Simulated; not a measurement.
Input file for the program:

Input:
```yaml
crystal:
  lattice:
    - [2.6127538783, 1.508474155, 4.6207679008]
    - [-2.6127538783, 1.508474155, 4.6207679008]
    - [0.0, -3.0169483099, 4.6207679008]
  atoms:
    - { symbol: Zn, position: [0.2846741686, 0.2846741686, 0.2846741686] }
    - { symbol: Zn, position: [0.7846741686, 0.7846741686, 0.7846741686] }
    - { symbol: Sn, position: [0.0024377786, 0.0024377786, 0.0024377786] }
    - { symbol: Sn, position: [0.5024377786, 0.5024377786, 0.5024377786] }
    - { symbol: O, position: [0.8963555438, 0.2103251233, 0.6047973857] }
    - { symbol: O, position: [0.6047973857, 0.8963555438, 0.2103251233] }
    - { symbol: O, position: [0.2103251233, 0.6047973857, 0.8963555438] }
    - { symbol: O, position: [0.1047973857, 0.7103251233, 0.3963555438] }
    - { symbol: O, position: [0.7103251233, 0.3963555438, 0.1047973857] }
    - { symbol: O, position: [0.3963555438, 0.1047973857, 0.7103251233] }
kpoints:
  mp_grid: { grid: [7, 7, 7] }
basis: { xc_grid: 2 }
hamiltonian:
  xc: lda
  pseudopotentials: { kind: paw }
scf:
  occupations: { method: gaussian, width: 0.01 }
relax:
  f_tol: 0.002
  max_steps: 60
  cell: { stress_tol: 0.03 }
output: { eigenvalues: true }
```

Output (shortened):

```
Pseudopotential: Zn, paw, valence charge 12
Pseudopotential: Sn, paw, valence charge 14
Pseudopotential: O, paw, valence charge 6
Functional definition: SPW92
Crystal: 10 atoms, lattice volume = 109.270 Å³
Basis set: ecut = 420 eV, 2133 PW (Γ), exchange–correlation on 80×80×80 points (8 copies of the dense FFT grid, shifted against one another)
Bands: 54, of which v1, the nominal top of the filled ones, is band 44 counted from 1 (43 counted from 0)
Symmetry: 6 space group operations
Space group: R3c (ITA 161), of the structure as read, at distance tolerance 4.8e-5 Å
k-points: 44 of 343 (time reversal used)
SCF iter   1: F=—  HF=-21584.133002 eV  |F-HF|=—  |Δ(HF+E_count)|=         —  Δρ=1.97e-2  dr2=3.46e-1  ethr=1.77e-3  ⟨swp⟩=6.2  Hψ=9823  notcnv=0  defer=3
preconditioner: auto → Resta (q_TF=auto, 2.632 Å⁻¹)
SCF iter   2: F=—  HF=-21584.034201 eV  |F-HF|=—  |Δ(HF+E_count)|=   9.88e-2  Δρ=4.69e-3  dr2=1.09e-2  ethr=3.93e-4  ⟨swp⟩=3.0  Hψ=4541  notcnv=0  defer=167
SCF iter   3: F=—  HF=-21584.030426 eV  |F-HF|=—  |Δ(HF+E_count)|=   3.77e-3  Δρ=2.22e-3  dr2=2.94e-3  ethr=1.24e-5  ⟨swp⟩=2.0  Hψ=4418  notcnv=0  defer=167
SCF iter   4: F=—  HF=-21584.029468 eV  |F-HF|=—  |Δ(HF+E_count)|=   9.59e-4  Δρ=3.72e-4  dr2=1.18e-4  ethr=3.34e-6  ⟨swp⟩=3.0  Hψ=4378  notcnv=0  defer=167
SCF iter   5: F=—  HF=-21584.029448 eV  |F-HF|=—  |Δ(HF+E_count)|=   2.02e-5  Δρ=2.32e-4  dr2=3.22e-5  ethr=1.34e-7  ⟨swp⟩=2.0  Hψ=3410  notcnv=0  defer=167
SCF iter   6: F=—  HF=-21584.029425 eV  |F-HF|=—  |Δ(HF+E_count)|=   2.30e-5  Δρ=6.62e-5  dr2=4.11e-6  ethr=3.66e-8  ⟨swp⟩=2.0  Hψ=3394  notcnv=0  defer=167
SCF iter   7: F=—  HF=-21584.029425 eV  |F-HF|=—  |Δ(HF+E_count)|=   5.91e-7  Δρ=9.40e-6  dr2=1.13e-7  ethr=4.66e-9  ⟨swp⟩=2.2  Hψ=3407  notcnv=0  defer=167
SCF iter   8: F=-21584.029425 eV  HF=-21584.029425 eV  |F-HF|=3.85e-9  |Δ(HF+E_count)|=   1.16e-8  Δρ=2.40e-6  dr2=8.48e-9  ethr=1.14e-10  ⟨swp⟩=10.6  Hψ=10337  notcnv=0
SCF 1 converged in 8 iterations: F = -21584.029425 eV  dr2 = 8.48e-9
relax step   1: F+E_penalty+E_count = -21584.02942517 eV  Δ(F+E_penalty+E_count) = +0.000e0 eV  max|allowed force component| = 3.987e-3 eV/Å  Δτ_max = 0.0000 Å  P = +0.000 GPa  Ω = 109.270 Å³  (8 SCF iters, dr2 threshold 1.00e-7 eV, accepted)
Crystal: 10 atoms, lattice volume = 109.271 Å³
iter 1 solved again at ethr=2.18e-10 eV; its pass at ethr=3.10e-3 eV (dr2=1.92e-7 eV) is discarded
SCF iter   1: F=—  HF=-21584.029423 eV  |F-HF|=—  |Δ(HF+E_count)|=         —  Δρ=2.08e-5  dr2=2.06e-7  ethr=2.18e-10  ⟨swp⟩=3.4  Hψ=9559  notcnv=0
preconditioner: auto → Resta (q_TF=auto, 2.632 Å⁻¹)
SCF iter   2: F=—  HF=-21584.029423 eV  |F-HF|=—  |Δ(HF+E_count)|=   7.53e-8  Δρ=9.47e-6  dr2=3.94e-8  ethr=2.18e-10  ⟨swp⟩=2.0  Hψ=2816  notcnv=0
SCF iter   3: F=—  HF=-21584.029423 eV  |F-HF|=—  |Δ(HF+E_count)|=   1.19e-8  Δρ=1.76e-6  dr2=2.35e-9  ethr=4.48e-11  ⟨swp⟩=2.0  Hψ=3131  notcnv=0
SCF iter   4: F=-21584.029423 eV  HF=-21584.029423 eV  |F-HF|=6.69e-10  |Δ(HF+E_count)|=  2.47e-10  Δρ=8.24e-7  dr2=5.61e-10  ethr=1.13e-12  ⟨swp⟩=5.2  Hψ=8876  notcnv=0
SCF 2 converged in 4 iterations: F = -21584.029423 eV  dr2 = 5.61e-10
relax step   2: F+E_penalty+E_count = -21584.02942284 eV  Δ(F+E_penalty+E_count) = +2.324e-6 eV  max|allowed force component| = 2.229e-3 eV/Å  Δτ_max = 0.0001 Å  P =  0.000 GPa  Ω = 109.271 Å³  energy of the carried Pulay correction = -3.336e-6 eV  (4 SCF …
Crystal: 10 atoms, lattice volume = 109.269 Å³
iter 1 solved again at ethr=2.36e-10 eV; its pass at ethr=3.10e-3 eV (dr2=2.08e-7 eV) is discarded
SCF iter   1: F=—  HF=-21584.029435 eV  |F-HF|=—  |Δ(HF+E_count)|=         —  Δρ=1.95e-5  dr2=2.09e-7  ethr=2.36e-10  ⟨swp⟩=2.1  Hψ=8588  notcnv=0
preconditioner: auto → Resta (q_TF=auto, 2.632 Å⁻¹)
SCF iter   2: F=—  HF=-21584.029435 eV  |F-HF|=—  |Δ(HF+E_count)|=   8.36e-8  Δρ=8.52e-6  dr2=3.84e-8  ethr=2.36e-10  ⟨swp⟩=2.0  Hψ=2816  notcnv=0
SCF iter   3: F=—  HF=-21584.029435 eV  |F-HF|=—  |Δ(HF+E_count)|=   1.15e-8  Δρ=1.47e-6  dr2=2.29e-9  ethr=4.37e-11  ⟨swp⟩=2.2  Hψ=3840  notcnv=0
SCF iter   4: F=—  HF=-21584.029435 eV  |F-HF|=—  |Δ(HF+E_count)|=  2.04e-10  Δρ=8.99e-7  dr2=6.50e-10  ethr=1.00e-12  ⟨swp⟩=5.1  Hψ=9582  notcnv=0
SCF iter   5: F=-21584.029435 eV  HF=-21584.029435 eV  |F-HF|=1.49e-10  |Δ(HF+E_count)|=  1.96e-10  Δρ=3.15e-7  dr2=1.03e-10  ethr=1.00e-12  ⟨swp⟩=5.0  Hψ=8493  notcnv=0
SCF 3 converged in 5 iterations: F = -21584.029435 eV  dr2 = 1.03e-10
relax step   3: F+E_penalty+E_count = -21584.02943524 eV  Δ(F+E_penalty+E_count) = -1.240e-5 eV  max|allowed force component| = 1.240e-3 eV/Å  Δτ_max = 0.0001 Å  P = +0.001 GPa  Ω = 109.269 Å³  energy of the carried Pulay correction = +8.343e-6 eV  (5 SCF …
Crystal: 10 atoms, lattice volume = 109.269 Å³
iter 1 solved again at ethr=6.03e-8 eV; its pass at ethr=3.10e-3 eV (dr2=5.30e-5 eV) is discarded
SCF iter   1: F=—  HF=-21584.029439 eV  |F-HF|=—  |Δ(HF+E_count)|=         —  Δρ=7.28e-7  dr2=3.44e-10  ethr=6.03e-8  ⟨swp⟩=3.9  Hψ=16915  notcnv=0
preconditioner: auto → Resta (q_TF=auto, 2.632 Å⁻¹)
SCF iter   2: F=—  HF=-21584.029435 eV  |F-HF|=—  |Δ(HF+E_count)|=   3.68e-6  Δρ=4.38e-7  dr2=1.26e-10  ethr=1.00e-12  ⟨swp⟩=4.0  Hψ=7029  notcnv=0
SCF iter   3: F=—  HF=-21584.029435 eV  |F-HF|=—  |Δ(HF+E_count)|=  3.64e-11  Δρ=2.36e-7  dr2=4.33e-11  ethr=1.00e-12  ⟨swp⟩=1.0  Hψ=2376  notcnv=0
SCF iter   4: F=-21584.029435 eV  HF=-21584.029435 eV  |F-HF|=2.55e-11  |Δ(HF+E_count)|=  3.64e-12  Δρ=1.34e-7  dr2=1.05e-11  ethr=1.00e-12  ⟨swp⟩=4.4  Hψ=8496  notcnv=0
SCF 4 converged in 4 iterations: F = -21584.029435 eV  dr2 = 1.05e-11
relax step   4: F+E_penalty+E_count = -21584.02943524 eV  Δ(F+E_penalty+E_count) = -8.004e-11 eV  max|allowed force component| = 1.239e-3 eV/Å  Δτ_max = 0.0000 Å  P = +0.001 GPa  Ω = 109.269 Å³  stress off target by 1.77e-2 GPa  SCF on the basis re-selected …
basis re-selected at this cell: Δ(F+E_penalty+E_count) = -8.004e-11 eV, ΔP =  0.000 GPa vs the last step
the relaxation is at rest under the 6 symmetry operations that the run kept from its start: a minimum is not shown …
SCF converged after 4 iterations
Stability not checked: this state was not tested for a lower state beside it, because too few of the mixer's solves of this state at the end of the SCF gave a …
Free energy (F): -21584.029435 eV
Harris-Foulkes:  -21584.029435 eV  (|F-HF|=2.55e-11)
Internal energy: -21584.029435 eV  (E = F + TS)
E sigma→0 (E₀):  -21584.029435 eV
Fermi energy:    10.107828 eV
--- Per-component energies (eV) ---
  E_band       = 35.968699
  E_kinetic    = 1695.067438
  E_local      = -6325.653046  (includes V_loc(G=0)·N_el)
  E_nonlocal   = 1497.414213
  E_hartree    = 2903.986588
  E_xc         = -1457.688823
  E_vxc        = -857.678888  (∫ρ·V_xc dr)
  E_paw        = -12419.328973  (= ΣΔE_a)
  E_vpaw       = -1781.168769  (= ΣTr[D̂ρ^β])
  E_aug_tail   = 0.014343  (compensation charges beyond the density's cutoff)
  E_ewald      = -7482.386783
  E_core_change = 4.545608  (= ΣΔE_core)
  E_smearing   =  0.000000  (= −TS)
  E_closure    =  0.000000  (closes the sum)
  Σ components = -21584.029435   (vs F -21584.029435, Δ=0.00e0)
  [band-id]    e_kinetic+e_local+e_nonlocal+2·e_hartree+e_vxc+e_vpaw+e_augmentation_tail = 35.968467   (vs E_band 35.968699, Δ=-2.32e-4)
--- Forces (eV/Å), atoms counted from 1 ---
  atom   1  Zn     0.00000000     0.00000000     0.00123889
  atom   2  Zn     0.00000000     0.00000000     0.00123889
  atom   3  Sn     0.00000000     0.00000000    -0.00001001
  atom   4  Sn     0.00000000     0.00000000    -0.00001001
  atom   5  O      0.00019364    -0.00017422    -0.00040979
  atom   6  O      0.00005407     0.00025481    -0.00040979
  atom   7  O     -0.00024770    -0.00008058    -0.00040979
  atom   8  O      0.00024770    -0.00008058    -0.00040979
  atom   9  O     -0.00019364    -0.00017422    -0.00040979
  atom  10  O     -0.00005407     0.00025481    -0.00040979
  max |Σ_I F_I| component: 9.91e-7 eV/Å
--- Stress (GPa, compression-positive) ---
        0.009968       0.000000       0.000000
        0.000000       0.009968       0.000000
        0.000000       0.000000      -0.017662
  P = ⅓ Tr σ = 0.0008 GPa (0.008 kbar)
--- Band table (eV; the first three rows and the last of 44) ---
  k-point 0: bands = ["-11.2847", "-11.2847", "-10.5913", "-10.5913", "-10.4848", "-10.4374", "-10.4374", "-10.3783", "-10.3452", "-10.3452", "-9.3296", "-7.3473", "-7.3392", "-7.3392", "-5.8365", "-5.8365", "0.7666", "3.3951", "3.3951", "4.0666", "4.2958", …
  k-point 1: bands = ["-11.2597", "-11.2588", "-10.6458", "-10.6381", "-10.4683", "-10.4333", "-10.4300", "-10.3811", "-10.3515", "-10.3500", "-9.2418", "-7.4503", "-7.2748", "-7.2605", "-5.9373", "-5.9081", "0.8814", "3.1626", "3.4781", "4.0646", "4.2269", …
  k-point 2: bands = ["-11.1853", "-11.1834", "-10.7687", "-10.7588", "-10.4456", "-10.4217", "-10.4155", "-10.3898", "-10.3660", "-10.3617", "-8.9880", "-7.7418", "-7.0960", "-7.0424", "-6.1938", "-6.1090", "1.2023", "2.6715", "3.7060", "4.0511", "4.0929", …
  k-point 43: bands = ["-11.0933", "-11.0509", "-10.9136", "-10.8783", "-10.4451", "-10.4405", "-10.3964", "-10.3895", "-10.3833", "-10.3799", "-8.4452", "-8.2926", "-7.0069", "-6.8344", "-6.3855", "-6.3383", "2.3509", "2.5181", "3.9928", "4.1142", "4.2216", …
--- Relaxed structure (3 steps of the walk, 3 accepted, 1 SCFs on fresh bases) ---
  F+E_penalty+E_count = -21584.02943524 eV   max|allowed force component| = 1.239e-3 eV/Å   (the final SCF, on the basis selected at the relaxed cell)
  cell:  # Å, volume = 109.2690 Å³
    - [2.6126924700857357, 1.508438700930375, 4.620933455636369]
    - [-2.6126924700857357, 1.508438700930375, 4.620933455636369]
    - [0.0, -3.0168774018107487, 4.620933455652691]
  atoms:
    - { symbol: Zn, position: [0.2846774632511686, 0.2846774632511686, 0.2846774632511686] }
    - { symbol: Zn, position: [0.7846774632511685, 0.7846774632511685, 0.7846774632511684] }
    - { symbol: Sn, position: [0.0024554114955991266, 0.0024554114955991266, 0.002455411495599127] }
    - { symbol: Sn, position: [0.5024554114955992, 0.5024554114955992, 0.5024554114955992] }
    - { symbol: O, position: [0.8963636175967209, 0.2102972388840742, 0.6047962687724372] }
    - { symbol: O, position: [0.6047962687724373, 0.8963636175967209, 0.2102972388840743] }
    - { symbol: O, position: [0.2102972388840743, 0.6047962687724373, 0.8963636175967209] }
    - { symbol: O, position: [0.1047962687724372, 0.7102972388840743, 0.3963636175967209] }
    - { symbol: O, position: [0.7102972388840741, 0.3963636175967208, 0.10479626877243725] }
    - { symbol: O, position: [0.3963636175967209, 0.1047962687724373, 0.7102972388840744] }
```

Cost: around 100 core-seconds (rough) on shared cores.

Symmetry was held in the LDA relaxation. Scalar-relativistic: spin–orbit coupling is off unless named, which matters more the heavier the elements.

Potentials: the later of the program's two PAW sets.

The program is a plane-wave DFT code.
